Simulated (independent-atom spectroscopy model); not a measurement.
# La₅NiPb₃: neutron scattering length density

Material: La₅NiPb₃, density 7.871 g/cm³ (from a DFT-relaxed cell). Calculated from tabulated bound coherent scattering lengths (real part) and cross sections, with absorption scaled as 1/v; nuclear scattering only.

Wavelength 10 Å.

| Quantity | Value |
| --- | --- |
| Scattering length density | 2.75 × 10⁻⁶ Å⁻² |
| Critical q | 0.0118 Å⁻¹ |
| Absorption coefficient | 0.956 cm⁻¹ |
| Incoherent coefficient | 0.0374 cm⁻¹ |
| N × coherent cross section (no crystal structure) | 0.308 cm⁻¹ |
| 1/e length, absorption and incoherent | 10.1 mm |
| X-ray scattering length density at Cu Kα (rₑNΣf₁, Henke) | 52.3 × 10⁻⁶ Å⁻² |
